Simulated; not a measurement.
A run. Input:

Input:
```yaml
crystal:
  lattice:
    - [4.536523614, 0.0, 0.0]
    - [0.0, 4.536523614, 0.0]
    - [0.0, 0.0, 2.8039541051]
  atoms:
    # started spin-polarised (site moments not shown); ended ferromagnetic
    - { symbol: V, position: [0.0, 0.0, 0.0] }
    - { symbol: V, position: [0.5, 0.5, 0.5] }
    - { symbol: O, position: [0.2989787564, 0.2989787564, 0.0] }
    - { symbol: O, position: [0.7010212436, 0.7010212436, 0.0] }
    - { symbol: O, position: [0.2010212436, 0.7989787564, 0.5] }
    - { symbol: O, position: [0.7989787564, 0.2010212436, 0.5] }
kpoints:
  mp_grid: { grid: [9, 9, 15] }
  band_path:
    path:
      - [[0.0, 0.0, 0.0], [0.0, 0.5, 0.0], [0.5, 0.5, 0.0], [0.0, 0.0, 0.0], [0.0, 0.0, 0.5], [0.0, 0.5, 0.5], [0.5, 0.5, 0.5], [0.0, 0.0, 0.5]]  # Γ-X-M-Γ-Z-R-A-Z
      - [[0.0, 0.5, 0.0], [0.0, 0.5, 0.5]]  # X-R
      - [[0.5, 0.5, 0.0], [0.5, 0.5, 0.5]]  # M-A
    npoints: 12
basis: { xc_grid: 2 }
hamiltonian:
  xc: pbesol
  pseudopotentials: { paw: { folder: ./paw }, kind: paw }
magnetization: { spin_polarized: true }
scf:
  n_extra_bands: 14
  convergence: { dr2_threshold: 0.0000000001 }
  occupations: { method: gaussian, width: 0.05 }
checkpoint: { write: metal.run }
output:
  forces: true
  stress: true
  eigenvalues: true
  cutoff_correction: 700 eV
  dos:
    e_range: [-15.0, 12.0]
    de: 0.05
    nscf_kmesh: { grid: [14, 14, 22] }
    projected: { site_lists: { cell: [O, V] } }
```

Output (shortened):

```
Pseudopotential: V, paw, valence charge 13
Pseudopotential: O, paw, valence charge 6
Functional definition: PBEsol
Crystal: 6 atoms, lattice volume = 57.706 Å³
Basis set: ecut = 420 eV, 1113 PW (Γ), exchange–correlation on 64×64×40 points (8 copies of the dense FFT grid, shifted against one another)
Bands: 39, of which v1, the nominal top of the filled ones, is band 25 counted from 1 (24 counted from 0)
Symmetry: 16 space group operations
Space group: P42/mnm (ITA 136), of the structure as read, at distance tolerance 3.9e-5 Å
k-points: 120 of 1215
SCF iter   1: F=—  HF=-8010.365160 eV  |F-HF|=—  |Δ(HF+E_count)|=         —  Δρ=4.24e-2 (↑4.24e-2 ↓3.29e-2)  dr2=2.84e0  dr2_m=6.08e-2  M=-1.548 μB ∫|m|=1.803 μB  β_m=0.30  ethr=3.10e-3  ⟨swp⟩=5.1  Hψ=32407  notcnv=0  defer=180
Mixer restart at iter 1: flushing history
preconditioner: auto → Kerker (q_TF=auto, 2.664 Å⁻¹)
spin=Collinear: Kerker preconditioning applied to the charge; magnetization (m = ρ↑ − ρ↓) channel mixes plain (no charge-response kernel on spin).
SCF iter   2: F=—  HF=-8013.438578 eV  |F-HF|=—  |Δ(HF+E_count)|=    3.07e0  Δρ=2.32e-2 (↑2.32e-2 ↓2.07e-2)  dr2=1.15e0  dr2_m=2.25e-2  M=-1.682 μB ∫|m|=1.951 μB  β_m=0.49  ethr=3.10e-3  ⟨swp⟩=2.0  Hψ=13161  notcnv=0  defer=1361
SCF iter   3: F=—  HF=-8017.515571 eV  |F-HF|=—  |Δ(HF+E_count)|=    4.08e0  Δρ=1.30e-2 (↑1.30e-2 ↓1.18e-2)  dr2=3.71e-1  dr2_m=9.45e-3  M=-1.868 μB ∫|m|=2.153 μB  β_m=0.74  ethr=2.30e-3  ⟨swp⟩=2.0  Hψ=11365  notcnv=0  defer=1373
SCF iter   4: F=—  HF=-8018.323698 eV  |F-HF|=—  |Δ(HF+E_count)|=   8.08e-1  Δρ=6.98e-3 (↑6.98e-3 ↓4.26e-3)  dr2=5.44e-2  dr2_m=5.33e-3  M=-1.975 μB ∫|m|=2.285 μB  β_m=0.87  ethr=7.42e-4  ⟨swp⟩=2.0  Hψ=16752  notcnv=0  defer=1501
SCF iter   5: F=—  HF=-8018.336338 eV  |F-HF|=—  |Δ(HF+E_count)|=   1.26e-2  Δρ=2.31e-3 (↑1.33e-3 ↓2.31e-3)  dr2=8.00e-3  dr2_m=2.62e-4  M=-1.991 μB ∫|m|=2.337 μB  β_m=0.89  ethr=1.09e-4  ⟨swp⟩=2.0  Hψ=16958  notcnv=0  defer=1513
SCF iter   6: F=—  HF=-8018.336382 eV  |F-HF|=—  |Δ(HF+E_count)|=   4.40e-5  Δρ=1.63e-3 (↑1.63e-3 ↓1.02e-3)  dr2=3.15e-3  dr2_m=2.69e-4  M=-1.992 μB ∫|m|=2.342 μB  β_m=0.87  ethr=1.60e-5  ⟨swp⟩=2.5  Hψ=16263  notcnv=0  defer=1518
SCF iter   7: F=—  HF=-8018.337544 eV  |F-HF|=—  |Δ(HF+E_count)|=   1.16e-3  Δρ=7.50e-4 (↑7.50e-4 ↓4.44e-4)  dr2=7.50e-4  dr2_m=4.83e-5  M=-1.990 μB ∫|m|=2.338 μB  β_m=0.94  ethr=6.30e-6  ⟨swp⟩=2.2  Hψ=12306  notcnv=0  defer=1520
SCF iter   8: F=—  HF=-8018.337910 eV  |F-HF|=—  |Δ(HF+E_count)|=   3.66e-4  Δρ=2.45e-4 (↑1.47e-4 ↓2.45e-4)  dr2=7.15e-5  dr2_m=1.62e-6  M=-1.989 μB ∫|m|=2.332 μB  β_m=0.97  ethr=1.50e-6  ⟨swp⟩=2.0  Hψ=13411  notcnv=0  defer=1520
SCF iter  14: F=-8018.337879 eV  HF=-8018.337879 eV  |F-HF|=9.09e-13  |Δ(HF+E_count)|=  2.73e-12  Δρ=1.58e-8 (↑1.01e-8 ↓1.58e-8)  dr2=3.34e-13  dr2_m=1.05e-14  M=-1.989 μB ∫|m|=2.332 μB  ethr=1.00e-12  ⟨swp⟩=7.0  Hψ=33794  notcnv=0
SCF 1 converged in 14 iterations: F = -8018.337879 eV  dr2 = 3.34e-13
NSCF: frozen V_eff on 111 k-points
NSCF: frozen V_eff on 432 k-points
SCF converged after 14 iterations
Magnetization: -1.9892 μB (24.0054 up, 25.9946 down)
Absolute magnetization: 2.3321 μB (∫|ρ↑−ρ↓|, with the PAW one-centre terms)
Spin contamination: 0.0317 ħ² per cell (⟨S²⟩ above its minimum at these occupations)
Per-site moments (μB) at R_I (Å): [(-0.800239916169442, 0.7857881497773254), (-0.8002399161694416, 0.7857881497773254), (0.03649489513889416, 0.7857881497773255), (0.0364948951388942, 0.7857881497773254), (0.0364948951388942, 0.7857881497773254), …
Free energy (F): -8018.337879 eV
Harris-Foulkes:  -8018.337879 eV  (|F-HF|=9.09e-13)
Internal energy: -8018.333711 eV  (E = F + TS)
E sigma→0 (E₀):  -8018.335795 eV
Entropy (-TS):   -0.004169 eV (-0.695 meV/atom)
Estimated correction to a cutoff of 700 eV: -0.026688 eV
Fermi energy:    11.327238 eV
--- Per-component energies (eV) ---
  E_band       = -432.044325
  E_kinetic    = 1261.107831
  E_local      = -3683.427598  (includes V_loc(G=0)·N_el)
  E_nonlocal   = 367.750388
  E_hartree    = 1431.277878
  E_xc         = -510.878478
  E_vxc        = -652.679976  (∫ρ·V_xc dr)
  E_paw        = -2820.146914  (= ΣΔE_a)
  E_vpaw       = -587.356223  (= ΣTr[D̂ρ^β])
  E_aug_tail   = 0.005524  (compensation charges beyond the density's cutoff)
  E_ewald      = -4064.462852
  E_core_change = 0.440510  (= ΣΔE_core)
  E_smearing   = -0.004169  (= −TS)
  E_closure    =  0.000000  (closes the sum)
  Σ components = -8018.337879   (vs F -8018.337879, Δ=0.00e0)
  [band-id]    e_kinetic+e_local+e_nonlocal+2·e_hartree+e_vxc+e_vpaw+e_augmentation_tail = -432.044297   (vs E_band -432.044325, Δ=2.76e-5)
--- Forces (eV/Å), atoms counted from 1 ---
  atom   1  V      0.00000000     0.00000000     0.00000000
  atom   2  V      0.00000000     0.00000000     0.00000000
  atom   3  O      0.00088106     0.00088106     0.00000000
  atom   4  O     -0.00088106    -0.00088106     0.00000000
  atom   5  O     -0.00088106     0.00088106     0.00000000
  atom   6  O      0.00088106    -0.00088106     0.00000000
  max |Σ_I F_I| component: 2.60e-18 eV/Å
--- Stress (GPa, compression-positive) ---
        0.002083       0.000000       0.000000
        0.000000       0.002083       0.000000
        0.000000       0.000000      -0.009973
  P = ⅓ Tr σ = -0.0019 GPa (-0.019 kbar)
--- Band table (eV; the first three rows and the last of 240) ---
  k-point 0 ↑: bands = ["-53.4303", "-53.4194", "-27.4130", "-27.4130", "-27.3324", "-27.3074", "-27.3023", "-27.3023", "-8.9009", "-7.3941", "-6.8516", "-6.8516", "3.4640", "4.0938", "4.3333", "5.9377", "5.9377", "6.7188", "6.7188", "7.7597", "9.1266", …
  k-point 1 ↑: bands = ["-53.4284", "-53.4177", "-27.4093", "-27.4093", "-27.3509", "-27.3267", "-27.3005", "-27.3005", "-8.8500", "-7.3678", "-6.8679", "-6.8679", "3.5346", "4.1450", "4.3907", "5.7825", "5.7825", "6.8990", "6.8990", "7.5811", "8.8859", …
  k-point 2 ↑: bands = ["-53.4228", "-53.4128", "-27.4029", "-27.3989", "-27.3989", "-27.3808", "-27.2954", "-27.2954", "-8.7026", "-7.2953", "-6.9140", "-6.9140", "3.7380", "4.2903", "4.5619", "5.5291", "5.5291", "7.1276", "7.2241", "7.2241", "8.3142", …
  k-point 119 ↓: bands = ["-54.4395", "-54.4395", "-28.7337", "-28.7334", "-28.3728", "-28.3723", "-28.3162", "-28.3161", "-7.3569", "-7.3102", "-7.0765", "-7.0272", "4.2646", "4.4215", "4.5161", "4.6550", "5.6553", "5.7957", "6.3418", "6.4249", "8.1240", …
```

Cost: roughly 3 core-minutes on shared cores.

Space group P4_2/mnm (rutile). This is a known high-temperature phase of the composition, computed here at zero pressure and temperature. The cell was relaxed with PBEsol under the symmetry of its start; its stability against distortions is not shown here. Magnetic state: ferromagnetic, chosen from 5 collinear starts compared on coarse meshes (ties went to the first, and starts can fall back to one state), not a proven ground state. No Hubbard U is applied. The compound may be a true metal, but semilocal functionals without U, or a wrong spin order, can also close a gap.

Potentials: the earlier of the program's two PAW sets. The files were generated under PBE; for other functionals the program regenerates the frozen cores, and for LDA and PBEsol the local potential too.

The program is a plane-wave DFT code.
